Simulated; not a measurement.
Screening candidate structures of Mn2VO3

Theory: DFT PBE, scalar-relativistic, plane waves, PAW. The screen uses 420 eV, coarse Γ-centred meshes (up to 0.6 Å⁻¹ on the start cell), Gaussian smearing of 0.15 eV, tolerances of 0.08 eV/Å and 0.8 GPa and 16 steps at most, with the symmetry of each start kept. Magnetic atoms start with parallel moments. Energies are free energies per atom, good to about 0.1 eV/atom between metallic cells, end volumes are rough, and groups of ends are read at 0.1 Å.

The candidates are structure types from databases with the species swapped and random cells on Wyckoff sites, with guessed sizes. Not shown: 6 further candidates, unfinished, in doubt or set aside.

```
 #              made from                          sites  V start (Å³/atom)
 1  random sites (P6/mmm)          Mn 2d; V 1b; O 2c, 1a               12.9
 2  Ce2CuSi3 cell (P-6m2)      Mn 2h; V 1f; O 1e, 1b, 1a               10.9
 3    Li2PrO3 cell (Cmmm)          Mn 4j; V 2a; O 2b, 4j               10.4
 4  CeB2Ru3 cell (P6/mmm)              Mn 2c; V 1a; O 3g               10.2
 5    random sites (P4mm)          Mn 2c; V 1a; O 1b, 2c               13.3
 6  Zr2CuSb3 cell (P-4m2)          Mn 2g; V 1a; O 1b, 2g               10.9
 7    Y2NiRu3 cell (R-3m)              Mn 6c; V 3b; O 9e               11.7
 8  random sites (P6/mmm)          Mn 2c; V 1a; O 2d, 1b               12.9
 9   random sites (P-3m1)              Mn 2d; V 1a; O 3f               12.8
10   Zr3TiCu2 cell (P4mm)  Mn 1a, 1b; V 1b; O 1a, 1a, 1b               13.5
11  random sites (P6/mmm)          Mn 2e; V 1a; O 2c, 1b               13.6
12    random sites (P6mm)              Mn 2b; V 1a; O 3c               13.4
13  random sites (P6/mmm)          Mn 2c; V 1b; O 2d, 1a               13.5
14  Mn3CoAs2 cell (P-4m2)          Mn 2g; V 1b; O 1a, 2g                9.6
```

**Question.** Rank the ends, and say which starts fall together.

**Answer.** The lowest end has space group P4/mmm (No. 123) and 10.1 Å³/atom; only candidate 5 reaches it. The lowest start before relaxing, candidate 3, ends 0.25 eV/atom higher, so unrelaxed energies would have misled.

```tsv
#	E start (eV/atom)	E end (eV/atom)	end group	V end (Å³/atom)	finished	same end as
5	1.82	0.00	P4/mmm	10.1	yes	-
10	1.87	0.18	P4mm	10.4	stopped early	-
3	0.41	0.25	Cmmm	11.3	yes	-
6	0.87	0.29	P-4m2	11.2	yes	-
14	1.01	0.29	P-4m2	11.0	stopped early	6
7	1.67	0.44	R-3m	11.8	yes	-
12	1.98	0.57	P6/mmm	10.6	yes	-
8	3.64	0.69	P6/mmm	11.9	stopped early	-
13	1.38	0.71	P6/mmm	10.2	yes	-
1	4.03	0.85	P6/mmm	9.8	stopped early	-
4	1.00	0.92	P6/mmm	11.6	yes	-
11	1.81	1.22	P6/mmm	16.1	yes	-
2	1.66	1.35	P-6m2	11.6	yes	-
9	2.58	1.90	P-3m1	8.7	stopped early	-
```

Energies count from the lowest end; groups are read at 0.1 Å. Cells stopped early, at the step cap or the time limit, are upper bounds. Ends are matched loosely, so a merged end can be a slightly distorted copy, and ends listed apart can be strained forms of one structure.

No Hubbard U is applied to the 3d shell of Mn and V. Other magnetic orders may lie lower. The runs shown took about 39 CPU minutes on Intel(R) Xeon(R) Processor @ 2.70GHz, a shared host. Some types were kept out of the candidates beforehand, so the set may lack a known form.
